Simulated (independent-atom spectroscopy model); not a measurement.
X-ray reflectivity of MoSe₂ / Ru / Si

Simulated: specular X-ray reflectivity by Parratt recursion with Névot-Croce roughness and Henke factors; no beam divergence or background; θ is the grazing angle of incidence, not 2θ. Photon energy 10000 eV; layers from the top.

```tsv
layer	density (g/cm³)	thickness (nm)	roughness of its top (nm)
MoSe₂	6.81	37.4	0.88
Ru	11.76	1.64	0.12
Si	2.33	substrate	0.17
```

```csv
θ (°),log₁₀ R
0.07,-0.01
0.09,-0.01
0.11,-0.01
0.13,-0.02
0.15,-0.02
0.17,-0.02
0.19,-0.03
0.21,-0.03
0.23,-0.04
0.25,-0.06
0.27,-0.10
0.29,-0.67
0.31,-0.53
0.33,-2.05
0.35,-0.86
0.37,-1.15
0.39,-2.45
0.41,-1.19
0.43,-1.32
0.45,-2.65
0.47,-1.71
0.49,-1.44
0.51,-1.80
0.53,-2.71
0.55,-1.84
0.57,-1.70
0.59,-2.06
0.61,-2.65
0.63,-2.07
0.65,-1.91
0.67,-2.18
0.69,-2.67
0.71,-2.31
0.73,-2.11
0.75,-2.27
0.77,-2.67
0.79,-2.56
0.81,-2.32
0.83,-2.37
0.85,-2.67
0.87,-2.77
0.89,-2.54
0.91,-2.50
0.93,-2.69
0.95,-2.89
0.97,-2.77
0.99,-2.66
1.01,-2.75
1.03,-2.95
1.05,-2.97
1.07,-2.84
1.09,-2.85
1.11,-3.00
1.13,-3.11
1.15,-3.04
1.17,-2.99
1.19,-3.07
1.21,-3.21
1.23,-3.23
1.25,-3.17
```

The reflectivity stays below one half from 0.29° on. Away from its ends the grid shows 13 minima deeper than 0.02 in log₁₀ R, and log₁₀ R is -3.2 at 1.25°.
